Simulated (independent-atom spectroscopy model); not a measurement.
Model calculation of the angle-resolved photoelectron peak ratio of a uniform film on a substrate, with effective attenuation lengths from TPP-2M inelastic mean free paths (nominal band gaps) corrected for elastic scattering by the single-scattering albedo, Dirac-Hartree-Slater cross sections, magic-angle geometry in the dipole approximation. Angles are from the surface normal. Film Ir (22.38 g/cm³) on Al₂O₃ (3.95 g/cm³), photon energy 1486.7 eV, peaks Ir 4d5/2 (film) and O 1s (substrate).

Attenuation lengths: 1.00 nm for the film peak in the film, 0.847 nm for the substrate peak in the film and 2.06 nm in the substrate.

**Question.** The model is R = R∞·[1 − exp(−d/(L_f cos θ))]/exp(−d/(L_s cos θ)), with L_f and L_s the lengths of the film and substrate peaks in the film, and R∞ = 1.818 the ratio of the two bulk signals. How thick is the film?

```
emission angle (°)  film/substrate ratio
                 0                  9.60
                10                  9.94
                20                  11.1
                30                  13.6
                40                  18.8
                45                  23.6
                50                  31.5
                55                  46.0
```

**Answer.** d = 1.6 nm. At normal emission 1 − exp(−d/L_f) = 0.798 and exp(−d/L_s) = 0.151, which gives R ≈ 9.60.
